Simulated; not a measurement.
## What DFT gives for LaAu₃

```xyz
8
Lattice="6.4445 0.0000 0.0000 0.0000 5.0029 0.0000 0.0000 0.0000 5.1056" Properties=species:S:1:pos:R:3 pbc="T T T"
La    0.0000    0.0000    3.3442
La    3.2222    2.5014    1.7614
Au    0.0000    2.5014    1.7614
Au    3.2222    0.0000    3.3442
Au    1.6111    0.0000    0.7914
Au    4.8334    0.0000    0.7914
Au    4.8334    2.5014    4.3142
Au    1.6111    2.5014    4.3142
```

The numbers come from plane-wave PAW DFT: PBE, no spin polarisation, 420 eV, 5×7×7 Γ-centred k points, fermi-dirac occupations (width 0.1 eV). Nothing was relaxed.

Task: How is the charge shared?

Result: Bader charges in e: La +1.57, Au -0.52. In the mean La gives up most and Au takes most.

Task: What do density and ELF say about some of the short contacts?

Result: La–Au at 2.96 Å: least valence density 0.28 e/Å³ and ELF 0.19 there. Au–Au at 2.96 Å: least valence density 0.27 e/Å³ and ELF 0.22 there. Both are smooth PAW fields, read partly inside the augmentation spheres.

Task: What is the formation energy?

Result: -0.61 eV an atom against the elements' usual phases (free molecules for gases, crystals otherwise, with no correction for O₂ or N₂), so it is bound against them; other compounds may still compete. Relaxing would lower it.

Task: Is the cell too large or too small?

Result: The pressure is 10.6 GPa (compression positive), so with the atoms held at these fractions the cell would first expand. The principal stresses 8.8, 11.4, 11.5 GPa differ, so its shape would change too.

Task: Where is the largest force?

Result: The largest is on Au3 (and as large on other atoms): 0.75 eV/Å, components (0.00, 0.00, -0.75). It makes 122° with the line to a nearest neighbour, La1 at 2.96 Å.

Task: Metal or insulator?

Result: It is a metal, with about 1.8 states/eV a cell as the mean within 0.25 eV of the Fermi level, mostly La d (43 %), Au s (17 %) and Au d (12 %).

Origin: a known structure type with other elements, at an estimated volume, so it need not be a known compound. Caveats: f levels without a U or exact exchange are poorly placed.

The run behind this (8 atoms in its input) took 1.7 min (wall time) on one thread (processor not recorded). The program was a development build.
